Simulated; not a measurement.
Input, command and steps of a relaxation.

```yaml
crystal:
  lattice:
    - [4.2070174458, 0.0, 0.0]
    - [0.0, 4.4923676444, 0.0]
    - [-1.5941294581, 0.0, 4.9836157967]
  atoms:
    - { symbol: Al, position: [0.25, 0.7393977996, 0.0] }
    - { symbol: Al, position: [0.75, 0.7393977996, 0.0] }
    - { symbol: Se, position: [0.8428753711, 0.0, 0.1930003645] }
    - { symbol: Se, position: [0.1571246289, 0.0, 0.8069996355] }
basis:
  ecutwfc: 420
kpoints:
  mp_grid: { grid: [4, 4, 4] }
hamiltonian:
  xc: pbe
scf:
  occupations: { method: gaussian, width: 0.1 }
  lower_state_search: "off"
output:
  forces: true
  stress: true
  eigenvalues: true
relax:
  adjacent_minimum: "off"
  f_tol: 0.04
  max_steps: 70
  cell: { stress_tol: 0.4 }
```

```bash
dft run input.yaml --threads 1 --pin off --max-ram 2560MiB --backend cpu --events-out ev --progress --plain --runs-dir out
```

The calculation used DFT PBE, scalar-relativistic, plane waves, PAW.

Of 28 frames 10 are shown, positions in Å and forces in eV/Å; the SCF threshold varies from step to step. Steps run on the plane waves of an earlier cell, with a Pulay correction in the pressure. The basis is chosen afresh for the last frame, the zero of the energies, and at times for earlier ones too; energy and pressure step there, also at an unchanged geometry. Here that happened at step 22 (-10 meV/atom, 0.3 GPa); the frames before carry an error of that size.

```xyz
4
Lattice="4.2070 0.0000 0.0000 0.0000 4.4924 0.0000 -1.5941 0.0000 4.9836" Properties=species:S:1:pos:R:3:forces:R:3 pbc="T T T" step=1 free_energy_over_end_meV_per_atom=7163.51 pressure_GPa=104.93
Al    1.0518    3.3216    0.0000    2.8865  -37.8353   30.5052
Al    3.1553    3.3216    0.0000   -2.8865  -37.8353  -30.5052
Se    3.2383    0.0000    0.9618    1.6683   37.8353   33.0534
Se   -0.6254    0.0000    4.0218   -1.6683   37.8353  -33.0534
4
Lattice="4.6382 0.0000 0.0252 0.0000 4.6713 0.0000 -1.7277 0.0000 5.5433" Properties=species:S:1:pos:R:3:forces:R:3 pbc="T T T" step=4 free_energy_over_end_meV_per_atom=674.15 pressure_GPa=5.18
Al    1.1615    3.3517    0.3794    0.0190   -0.9765    2.2368
Al    3.4767    3.3517   -0.3542   -0.0190   -0.9765   -2.2368
Se    3.5109    0.1023    1.3563   -0.1729    0.9766    0.8373
Se   -0.6003    0.1023    4.2122    0.1729    0.9766   -0.8373
4
Lattice="4.5090 0.0000 0.0758 0.0000 4.0200 0.0000 -1.6188 0.0000 5.8778" Properties=species:S:1:pos:R:3:forces:R:3 pbc="T T T" step=7 free_energy_over_end_meV_per_atom=206.77 pressure_GPa=-1.72
Al    1.1471    2.8926    1.0241   -0.3573    0.0763    0.1009
Al    3.3619    2.8926   -0.9483    0.3573    0.0763   -0.1009
Se    3.3067    0.0798    1.3542    0.5966   -0.0763   -0.2017
Se   -0.4165    0.0798    4.5994   -0.5966   -0.0763    0.2017
4
Lattice="4.5805 0.0000 -0.2088 0.0000 3.4900 0.0000 -1.9830 0.0000 5.4837" Properties=species:S:1:pos:R:3:forces:R:3 pbc="T T T" step=10 free_energy_over_end_meV_per_atom=106.56 pressure_GPa=2.18
Al    1.1999    2.5084    1.3516    0.1612    0.0356   -0.7200
Al    3.3806    2.5084   -1.5604   -0.1612    0.0356    0.7200
Se    3.5399    0.0721    0.8911   -0.6151   -0.0356    0.0811
Se   -0.9425    0.0721    4.3837    0.6151   -0.0356   -0.0811
4
Lattice="4.8278 0.0000 -0.1609 0.0000 3.8511 0.0000 -2.0200 0.0000 5.4062" Properties=species:S:1:pos:R:3:forces:R:3 pbc="T T T" step=13 free_energy_over_end_meV_per_atom=42.85 pressure_GPa=0.30
Al    1.2688    2.9580    1.2447   -0.0229    0.0952    0.2027
Al    3.5591    2.9580   -1.4056    0.0229    0.0952   -0.2027
Se    3.6628   -0.1105    0.9519    0.1285   -0.0952   -0.0334
Se   -0.8549   -0.1105    4.2934   -0.1285   -0.0952    0.0334
4
Lattice="5.0196 0.0000 -0.2592 0.0000 4.3046 0.0000 -2.2091 0.0000 5.4613" Properties=species:S:1:pos:R:3:forces:R:3 pbc="T T T" step=16 free_energy_over_end_meV_per_atom=15.76 pressure_GPa=0.01
Al    1.3279    3.5820    1.2710   -0.0032    0.0012   -0.0127
Al    3.6916    3.5820   -1.5302    0.0032    0.0012    0.0127
Se    3.8233   -0.3992    0.8799    0.0012   -0.0013   -0.0208
Se   -1.0128   -0.3992    4.3222   -0.0012   -0.0013    0.0208
4
Lattice="5.0580 0.0000 -0.2680 0.0000 4.6896 0.0000 -2.2340 0.0000 5.4627" Properties=species:S:1:pos:R:3:forces:R:3 pbc="T T T" step=19 free_energy_over_end_meV_per_atom=15.79 pressure_GPa=-0.03
Al    1.3356    3.9384    1.2647    0.0180    0.0076    0.0251
Al    3.7224    3.9384   -1.5327   -0.0180    0.0076   -0.0251
Se    3.8554   -0.4709    0.8687   -0.0544   -0.0076   -0.0178
Se   -1.0314   -0.4709    4.3261    0.0544   -0.0076    0.0178
4
Lattice="5.0592 0.0000 -0.2637 0.0000 4.6821 0.0000 -2.2294 0.0000 5.4613" Properties=species:S:1:pos:R:3:forces:R:3 pbc="T T T" step=22 free_energy_over_end_meV_per_atom=6.09 pressure_GPa=0.32
Al    1.3333    3.9354    1.2689    0.0075    0.0064    0.0069
Al    3.7260    3.9354   -1.5326   -0.0075    0.0064   -0.0069
Se    3.8515   -0.4734    0.8690   -0.0084   -0.0064   -0.0045
Se   -1.0217   -0.4734    4.3286    0.0084   -0.0064    0.0045
4
Lattice="5.1653 0.0000 -0.2827 0.0000 5.1782 0.0000 -2.2922 0.0000 5.4726" Properties=species:S:1:pos:R:3:forces:R:3 pbc="T T T" step=25 free_energy_over_end_meV_per_atom=1.96 pressure_GPa=-0.13
Al    1.3565    4.4861    1.2660   -0.0031    0.0055   -0.0116
Al    3.8089    4.4861   -1.5487    0.0031    0.0055    0.0116
Se    3.9292   -0.6574    0.8442    0.0094   -0.0055    0.0051
Se   -1.0560   -0.6574    4.3457   -0.0094   -0.0055   -0.0051
4
Lattice="5.1564 0.0000 -0.2818 0.0000 5.4148 0.0000 -2.2877 0.0000 5.4728" Properties=species:S:1:pos:R:3:forces:R:3 pbc="T T T" step=28 free_energy_over_end_meV_per_atom=0.00 pressure_GPa=-0.04
Al    1.3579    4.7339    1.2674    0.0034   -0.0097   -0.0007
Al    3.7985    4.7339   -1.5492   -0.0034   -0.0097    0.0007
Se    3.9252   -0.7302    0.8431   -0.0134    0.0097    0.0221
Se   -1.0565   -0.7302    4.3479    0.0134    0.0097   -0.0221
```

The start is a random arrangement. The cell swells from 23.5 to 37.3 Å³ an atom, so the end can be far from any stable crystal. At the end the space group is Cmm2 (tolerance 0.05 Å).

The k mesh is coarse. The cell holds layers, and where no dispersion correction was added their binding is poorly described.

Run time: the PBE cell relaxation behind this (4 atoms in its input) took 4.4 min of wall time on one thread (processor not recorded). The program was a development build.
